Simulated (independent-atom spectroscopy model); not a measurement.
Calculated for a thin film: kinematic factor at the mean atomic weight, Rutherford cross section in the laboratory frame with L'Ecuyer screening, area = atoms × cross section. Energy loss, isotope splitting and nuclear resonances are left out, resolution is ideal, and atoms about as light as the ion give no peak. Conditions: 3 MeV ⁷Li ions, scattering angle 150°.

Task: Which composition gives this spectrum?

| energy (keV) | relative intensity |
| --- | --- |
| 1156 | 27.5 |
| 1667 | 24.8 |
| 2590 | 100.0 |

In this model the signal per atom, relative to the largest, is 0.0343 for the peak at 1156, 0.0827 for the peak at 1667, 1.00 for the peak at 2590.

A. Hf₅Sc₅Si₆
B. HfSc₃Si₈
C. Hf₃ScSi₄
D. HfScSi₂

Result: B. Assignments: 1156 Si, 1667 Sc, 2590 Hf. Intensity over signal per atom gives Si 27.5/0.0343 ≈ 800, Sc 24.8/0.0827 ≈ 300, Hf 100.0/1.00 ≈ 100, in the ratio 8 : 3 : 1.
